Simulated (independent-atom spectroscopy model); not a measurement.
Calculated: angle-resolved photoelectron peak ratio of a uniform film on a substrate, with effective attenuation lengths from TPP-2M inelastic mean free paths (nominal band gaps) corrected for elastic scattering by the single-scattering albedo, Dirac-Hartree-Slater cross sections, magic-angle geometry in the dipole approximation. Angles are from the surface normal. Film BaTiO₃ (5.82 g/cm³) on Si (2.33 g/cm³), photon energy 1253.6 eV, peaks Ba 3d5/2 (film) and Si 2s (substrate).

Attenuation lengths: 0.873 nm for the film peak in the film, 1.73 nm for the substrate peak in the film and 2.33 nm in the substrate.

**Question.** The model is R = R∞·[1 − exp(−d/(L_f cos θ))]/exp(−d/(L_s cos θ)), with L_f and L_s the lengths of the film and substrate peaks in the film, and R∞ = 3.191 the ratio of the two bulk signals. How thick is the film?

```csv
emission angle (°),film/substrate ratio
0,11.9
10,12.2
20,13.2
30,15.2
40,19.0
45,22.2
50,27.2
55,35.5
```

**Answer.** d = 2.4 nm. At normal emission 1 − exp(−d/L_f) = 0.936 and exp(−d/L_s) = 0.250, which gives R ≈ 11.9.
